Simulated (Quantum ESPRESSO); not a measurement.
Field gradients of CaTiF₆ from the PAW reconstruction of the field gradient on a scalar-relativistic PBE ground state (a modified build of Quantum ESPRESSO, JTH datasets), 22.5 Ha, k-mesh 5×5×5 through Γ:

```
CaTiF6
1.0
    2.78497     1.60790     4.77097
   -2.78497     1.60790     4.77097
    0.00000    -3.21581     4.77097
Ca Ti F
1 1 6
Direct
  0.50000   0.50000   0.50000
  0.00000   0.00000   0.00000
  0.31659   0.77640   0.13423
  0.68341   0.22360   0.86577
  0.13423   0.31659   0.77640
  0.86577   0.68341   0.22360
  0.77640   0.13423   0.31659
  0.22360   0.86577   0.68341
```
The geometry is a computed Materials Project entry, not a measured one. It is CaTiF6 in R-3; whether this form has been observed was not checked. Stability against distortions was not tested. Forces on the atoms reach 0.14 eV/Å at this level. The run has no spin polarisation.

Vzz is the sum of three terms, each taken along its main axis: the smooth valence density, the ions (nucleus and frozen core) with the augmentation charges of all other spheres, and the all-electron minus smooth density in the atom's own sphere. The split hangs on the datasets.  Cores are frozen. Against all-electron runs on small test molecules, this scheme's |Vzz| missed by −6 to +4 % (−29 % in KF) on F.

```json
[
 {"site": "F (atoms 3, 4, 5, 6, 7, 8)", "smooth valence density": "-0.426", "ions and other spheres": "0.549", "own sphere": "?", "Vzz (a.u.)": "?"}
]
```

Q: What belongs in the gaps?

A: 
- F (atoms 3, 4, 5, 6, 7, 8), own sphere: 0.485
- F (atoms 3, 4, 5, 6, 7, 8), Vzz (a.u.): 0.608
